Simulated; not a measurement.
NaBi (L1₀ or tetragonal B2, P4/mmm) at seven volumes, PBE in a plane-wave PAW code, shape and atoms relaxed at each. One row is withheld.

```
V (Å³/atom)  P (GPa)
-----------  -------
26.418          3.36
27.289          2.05
28.160             ?
29.031          0.00
29.902         -0.80
30.772         -1.48
31.643         -2.07
```

Fit the shown pressures and predict the withheld one.

P = (3/2)B₀(x^(7/2) − x^(5/2))[1 + (3/4)(B′ − 4)(x − 1)] with x = (V₀/V)^(2/3). Least squares on the six rows gives V₀ = 29.032 Å³/atom, B₀ = 28.9 GPa, B′ = 4.37. At V = 28.160, x = 1.0205 and P = 0.94 GPa. The run itself gave 0.95 GPa.

The first step of the workflow began from a Materials Project structure, measured or hypothetical; the Crystallography Open Database copy checked does not list it. With Na and Bi taken as one species the cell has the higher symmetry Fm-3m, so it may be an ordered model of a mixed-site phase. Whether it is the stable phase at ambient conditions was not checked. Symmetry was held in the PBE relaxation; of distortions, only those at the zone centre were tested. Scalar-relativistic: spin–orbit coupling is off unless named, which matters more the heavier the elements.

Potentials: the later of the program's two PAW sets.
